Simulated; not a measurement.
Monolayer BC3 (BC3-type, P6/mmm in the vacuum cell, 8 atoms) under equal strain ε along x and y, atoms relaxed, r²SCAN+D4 in a plane-wave PAW code. Strained cells keep size and symmetry, so buckling is not allowed; words on stability below refer to the unstrained layer.

```json
[
 {"ε (%)": "-4", "tension xx (N/m)": "-16.12", "gap on the k-mesh (eV)": "0.47"},
 {"ε (%)": "-2", "tension xx (N/m)": "-7.30", "gap on the k-mesh (eV)": "0.68"},
 {"ε (%)": "0", "tension xx (N/m)": "0.00", "gap on the k-mesh (eV)": "0.87"},
 {"ε (%)": "2", "tension xx (N/m)": "?", "gap on the k-mesh (eV)": "?"},
 {"ε (%)": "4", "tension xx (N/m)": "10.86", "gap on the k-mesh (eV)": "1.19"}
]
```

Question: Fit the shown tensions and predict the withheld one.

Answer: A parabola gives σ = 0.04 + 336.9ε + (-1667)ε² N/m, whose slope estimates C11 + C12. At ε = 0.02 that is 6.11 N/m. The run itself gave 5.99 N/m.

Question: Do the same for the gap, with a straight line.

Answer: E_g = 0.85 + (8.93)ε eV gives 1.03 eV. The run gave 1.04 eV.

The layer was typed in or built on a layer type; whether it exists free-standing was not checked. It is flat by the symmetry kept. The cell was relaxed with r²SCAN+D4 under the symmetry of its start; its stability against distortions is not shown here.

Potentials: the later of the program's two PAW sets.
